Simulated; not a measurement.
With the unnamed program at the PBE level (PAW), Os in the dhcp (α-La type) structure (P6_3/mmc) relaxes to a = 2.741 Å, c = 8.805 Å. Os on 2a has 12 nearest neighbours from 2.71 Å (cuboctahedral); Os on 2c has 12 nearest neighbours from 2.71 Å (anticuboctahedral).

Electronic character: metallic (no gap). Gap from PBE with spin–orbit coupling: none (metallic).

An equation-of-state fit gives a bulk modulus of 392 GPa. The highest mode at Γ lies at 185 cm^-1.

The cell is a constructed one: a structure type filled with these elements. Its sites differ from those of the usual phase in this space group: another stacking or structure type. The PBE relaxation kept the symmetry of its start; of distortions, only those at the zone centre were tested. No spin polarisation was allowed. As this level gives no gap, phonon frequencies hold no LO–TO term and depend on the k-mesh and smearing (Fermi–Dirac, 0.1 eV here). Axis ratios of metals converge slowly with the k-mesh, so a and c are less sure than the volume. Spin–orbit coupling is left out wherever it is not named.

Potentials: the later of the program's two PAW sets.
